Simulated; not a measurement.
Input and command of a calculation (plane waves; scalar-relativistic PAW potentials unless the input names others):

```yaml
crystal:
  lattice:
    - [6.424810734, 0.0, 0.0]
    - [0.0, 6.424810734, 0.0]
    - [0.0, 0.0, 6.424810734]
  atoms:
    - { symbol: Rb, position: [0.0, 0.0, 0.0] }
    - { symbol: Sr, position: [0.0, 0.5, 0.5] }
    - { symbol: Sr, position: [0.5, 0.0, 0.5] }
    - { symbol: Sr, position: [0.5, 0.5, 0.0] }
basis:
  ecutwfc: 420
kpoints:
  mp_grid: { grid: [8, 8, 8] }
hamiltonian:
  xc: lda
scf:
  occupations: { method: gaussian, width: 0.1 }
  mixing_beta: 60
  max_iter: 75
output:
  forces: true
  eigenvalues: true
  stress: true
```

```bash
dft run input.yaml --threads 1 --pin off --max-ram 1331MiB --backend cpu --events-out ev --progress --plain --runs-dir out
```

Task: Will this input run?

Result: The program refuses it, because of a keyword of another program (scf.mixing_beta: not typed → 60). Without that key it is accepted.

Abridged log:
```
Error: YAML parse error: error: line 19 column 3: unknown field `mixing_beta`, expected one of max_iter, algorithm, n_extra_bands, self_checks, convergence, lower_state_search, omitted_lower_state_checks, lower_solution_reach, mixing, occupations, eigensolver, initial_density, exx
  --> <input>:19:3
   |
17 | scf:
18 |   occupations: { method: gaussian, width: 0.1 }
19 |   mixing_beta: 60
   |   ^ unknown field `mixing_beta`, expected one of max_iter, algorithm, n_extra_bands, self_checks, convergence, lower_state_search, omitted_lower_state_checks, lower_solution_reach, mixing, occupations, eigensolver, initial_density, exx
20 |   max_iter: 75
21 | output:
   |
```